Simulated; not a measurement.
AcS (PbO-type structure)

Method: PBE, scalar-relativistic; no spin polarisation; PAW, 600 eV, Γ-centred 5×5×2 mesh, 0.05 eV Gaussian smearing; PAW files: the program's generated set soft_2.

```xyz
8
Lattice="5.0757 0.0000 0.0000 0.0000 5.0757 0.0000 0.0000 0.0000 13.3315" Properties=species:S:1:pos:R:3 pbc="T T T"
Ac    2.5379    0.0000    1.4428
Ac    0.0000    2.5379    5.2230
S     0.0000    0.0000    0.0000
S     2.5379    2.5379    0.0000
Ac    2.5379    0.0000    8.1086
Ac    0.0000    2.5379   11.8887
S     0.0000    0.0000    6.6658
S     2.5379    2.5379    6.6658
```

This is a trial structure made by placing the elements on a prototype's sites, so it needn't be the stable form.

The cell above (space group P4/nmm at a tolerance of 0.05 Å) comes from a relaxation within its symmetry on a finer mesh. All atoms were then moved at random (spread 0.10 Å) and the cell was relaxed without symmetry at fixed volume.

Problem. Is the structure a local minimum under this test?

Solution. It returns: the energy ends 0.2 meV/atom under the undisturbed cell and space group P4/nmm is found again (tolerance 0.05 Å). The test covers only distortions that fit this cell.

step (a selection, trial steps included), E − E(end) (meV/atom) and a bar:
```
        1       76.5 ##############################
        2        4.6 ##
        3        0.1 
        4        0.0 
        5        0.0 
        6        0.0 
        7        0.0
```

Spin–orbit coupling, which matters for such heavy elements, is left out. The k-mesh is coarse, so small energy differences aren't converged.

Wall time of the runs with 8 atoms in the input, where recorded: PBE single point, 21 s; PBE fixed-volume relaxation, 8 min. They ran on 2 threads (processor not recorded). This isn't a like-for-like benchmark. The program was a development build.
